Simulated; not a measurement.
A starting guess for Y:

```yaml
crystal:
  lattice:
    - [3.65000, 0.00000, 0.00000]
    - [-1.82500, 3.16099, 0.00000]
    - [0.00000, 0.00000, 5.73415]
  atoms:
    - { symbol: Y, position: [0.33333, 0.66667, 0.75000] }
    - { symbol: Y, position: [0.66667, 0.33333, 0.25000] }
```

### Question
What pressure does the unnamed program at the PBEsol level (PAW) find here?

### Answer
-2.2 GPa.

### Question
Cell and atoms are relaxed under the start's symmetry. What changes?

### Answer
The volume shrinks by 5.4 % and the energy changes by -14 meV/atom; space group P6_3/mmc. Structure at the end of this first relaxation, on a coarse k-mesh:
```yaml
crystal:
  lattice:
    - [3.60217, 0.00000, 0.00000]
    - [-1.80108, 3.11957, 0.00000]
    - [0.00000, 0.00000, 5.57020]
  atoms:
    - { symbol: Y, position: [0.33333, 0.66667, 0.75000] }
    - { symbol: Y, position: [0.66667, 0.33333, 0.25000] }
```

The PBEsol relaxation kept the symmetry of its start. The run is not spin-polarised.

Potentials: the earlier of the program's two PAW sets. The files were generated under PBE; for other functionals the program regenerates the frozen cores, and for LDA and PBEsol the local potential too.
